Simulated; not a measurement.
InAs (zinc blende, space group No. 216) at seven volumes, the unnamed program at the PBEsol level (PAW), scaled uniformly. One row is withheld.

| V (Å³/atom) | P (GPa) |
|---|---|
| 25.658 | 6.56 |
| 26.503 | 4.00 |
| 27.349 | 1.83 |
| 28.195 | 0.00 |
| 29.041 | ? |
| 29.887 | -2.82 |
| 30.733 | -3.90 |

### Question
Fit the shown pressures and predict the withheld one.

### Answer
P = (3/2)B₀(x^(7/2) − x^(5/2))[1 + (3/4)(B′ − 4)(x − 1)] with x = (V₀/V)^(2/3). Least squares on the six rows gives V₀ = 28.198 Å³/atom, B₀ = 55.6 GPa, B′ = 4.73. At V = 29.041, x = 0.9806 and P = -1.53 GPa. The run itself gave -1.53 GPa.

Space group F-43m (zinc blende). The PBEsol relaxation kept the symmetry of its start; phonons on a q-mesh show no instability.

Potentials: the earlier of the program's two PAW sets. The files were generated under PBE; for other functionals the program regenerates the frozen cores, and for LDA and PBEsol the local potential too.
